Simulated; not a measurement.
Consider the following.

FeBiO$_{3}$:
```
FeBiO3
1.0
    5.20163     0.00000     0.00000
    0.00000     5.20163     0.00000
    0.00000     0.00000     4.76896
Fe Bi O
2 2 6
Direct
  0.00000   0.00000   0.47489
  0.50000   0.50000   0.47489
  0.00000   0.50000   0.04086
  0.50000   0.00000   0.04086
  0.50000   0.50000   0.85952
  0.00000   0.00000   0.85952
  0.25000   0.75000   0.33336
  0.25000   0.25000   0.33336
  0.75000   0.25000   0.33336
  0.75000   0.75000   0.33336
```
The run is spin-polarised; directions of the spins, atom by atom: ↓ ↑ 0 0 ↑ ↓ 0 0 0 0.

This is the PBEsol-relaxed structure.

### Question
All from PBEsol (plane waves, PAW), unless another level is named. Give the highest zone-centre frequency (without LO–TO term).

### Answer
636 cm⁻¹.

### Question
Next, the bulk modulus (Birch–Murnaghan fit)?

### Answer
91.0 GPa.

Space group P4mm. The workflow started from a Materials Project entry (that database holds measured and hypothetical structures alike); the Crystallography Open Database copy checked does not list it. It is not the phase usual at ambient conditions (space group No. 161). Symmetry was held in the PBEsol relaxation, as lowered by the spin order. At this level the phase is dynamically unstable (imaginary phonons). Magnetic state: antiferromagnetic, chosen from 5 collinear starts compared on coarse meshes (ties went to the first, and starts can fall back to one state), not a proven ground state. No Hubbard U is applied. Scalar-relativistic: spin–orbit coupling is off unless named, which matters more the heavier the elements.

Potentials: the earlier of the program's two PAW sets. The files were generated under PBE; for other functionals the program regenerates the frozen cores, and for LDA and PBEsol the local potential too.
